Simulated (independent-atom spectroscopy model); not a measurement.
## LiNiP₂S₆: electron backscattering and penetration

Material: LiNiP₂S₆, density 2.638 g/cm³ (from a DFT-relaxed cell). Monte Carlo simulation with 6000 electron tracks, free-atom Dirac elastic cross sections and the Joy-Luo stopping power; no straggling, secondaries or channelling.

Input settings:

```yaml
task: "sem"
elements: ["Li", "Ni", "P", "S"]
counts: [1, 1, 2, 6]
density: 2.638   # g/cm^3
beam_energy: [7, 10, 25]   # keV
tilt: 0   # deg
```

Beam tilt 0° from the normal.

```
beam (keV)  backscatter coefficient  mean exit energy / beam energy  depth holding 99 % of tracks (nm)  median deposition depth (nm)  radius holding 90 % of exits (nm)
         7                     0.22                            0.64                                560                           190                                330
        10                     0.20                            0.63                               1000                           350                                600
        25                     0.20                            0.62                               4800                          1700                               2900
```

Run: 1.1 s of CPU time on 1 thread of Intel(R) Xeon(R) Processor @ 2.60GHz (shared host), peak memory 0.87 GiB.
